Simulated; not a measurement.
**Is this HfBrF₃ stable against decomposition?**

Theory: DFT PBE, scalar-relativistic, plane waves, PAW. All cells share a 420 eV cutoff and Γ-centred k meshes spaced at most about 0.3 Å⁻¹ (2π included). No spin polarisation.

The zero of energy is the elements' standard structures at the same level (F₂ as a molecule); no fitted shifts are applied. The references include crystalline Br.

All energies are static (0 K, no zero-point motion). No dispersion correction is applied, so the spacing and binding between layers, chains or molecules are poorly described (HfBrF3 P4mm, HfBr4 Pa-3). These runs have no spin–orbit coupling, which can matter for Hf. The reference form of Br is held partly by dispersion forces, which this level lacks.

The competitors are the elements and 5 reference phases of this chemical system (from databases or known types: BrF3, BrF5, HfBr3, HfBr4, HfF4), relaxed at the same level; other known phases may be missing.

The candidate was reached from: RbNbO3 type (P4mm).

```cif
data_structure
_symmetry_space_group_name_H-M 'P4mm'
_symmetry_Int_Tables_number 99
_cell_length_a 3.8451
_cell_length_b 3.8451
_cell_length_c 5.5481
_cell_angle_alpha 90.000
_cell_angle_beta 90.000
_cell_angle_gamma 90.000
_cell_volume 82.03
loop_
_atom_site_label
_atom_site_type_symbol
_atom_site_symmetry_multiplicity
_atom_site_Wyckoff_symbol
_atom_site_fract_x
_atom_site_fract_y
_atom_site_fract_z
_atom_site_occupancy
Hf1 Hf 1 b 0.50000 0.50000 0.63979 1
Br1 Br 1 a 0.00000 0.00000 0.87022 1
F1 F 1 b 0.50000 0.50000 0.98657 1
F2 F 2 c 0.50000 0.00000 0.46391 1
```

**Question.** Is it stable, and against what?

**Answer.** Not stable. Its formation energy is -2.879 eV/atom. The lowest competing mixture at this composition is this:

```tsv
phase	space group	source	share of atoms	ΔE_f (eV/atom)
HfBr4	Pa-3 (No. 205)	Materials Project	0.2500	-1.379
HfF4	C2/c (No. 15)	Materials Project	0.7500	-3.710
```

The mixture lies at -3.127 eV/atom, and the candidate lies 0.25 eV/atom above it. The candidate matches no cell in the subsets of the Crystallography Open Database and the Materials Project at hand. A phase this far over the hull is unlikely to be made.
